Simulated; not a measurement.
A starting guess for CeO2:

```yaml
crystal:
  lattice:
    - [0.00000, 2.77329, 2.77329]
    - [2.77329, 0.00000, 2.77329]
    - [2.77329, 2.77329, 0.00000]
  atoms:
    - { symbol: Ce, position: [0.00000, 0.00000, 0.00000] }
    - { symbol: O, position: [0.25000, 0.25000, 0.25000] }
    - { symbol: O, position: [0.75000, 0.75000, 0.75000] }
```

Spin-polarised; directions of the starting spins, atom by atom: ↑ 0 0.

Q: What pressure does DFT-r²SCAN with PAW potentials find here?

A: -10.0 GPa.

Q: Cell and atoms are relaxed under the start's symmetry. What changes?

A: The volume shrinks by 5.8 % and the energy changes by -27 meV/atom; space group Fm-3m. Structure at the end of this relaxation, on an 8×8×8 k-mesh:
```yaml
crystal:
  lattice:
    - [0.00000, 2.71867, 2.71867]
    - [2.71867, 0.00000, 2.71867]
    - [2.71867, 2.71867, 0.00000]
  atoms:
    - { symbol: Ce, position: [0.00000, 0.00000, 0.00000] }
    - { symbol: O, position: [0.25000, 0.25000, 0.25000] }
    - { symbol: O, position: [0.75000, 0.75000, 0.75000] }
```

The cell was relaxed with r²SCAN under the symmetry of its start. The workflow began spin-polarised and lost its moments. The 4f shell is in the valence. No Hubbard U is applied. Scalar-relativistic: spin–orbit coupling is off unless named, which matters more the heavier the elements.

Potentials: the later of the program's two PAW sets.
